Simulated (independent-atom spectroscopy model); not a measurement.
# YDyC₄: ion backscattering

Material: YDyC₄, density 5.93 g/cm³ (from a DFT-relaxed cell). Calculated for a thin film: kinematic factor at the mean atomic weight, Rutherford cross section in the laboratory frame with L'Ecuyer screening, area = atoms × cross section. Energy loss, isotope splitting and nuclear resonances are left out, resolution is ideal, and atoms about as light as the ion give no peak.

Conditions: 2 MeV ⁷Li ions, scattering angle 170°.

```tsv
energy (keV)	assignment	relative intensity	kinematic factor	cross section (b/sr)
140	C	1.5	0.0702	0.0467
1461	Y	35.0	0.7306	4.40
1685	Dy	100.0	0.8424	12.6
```
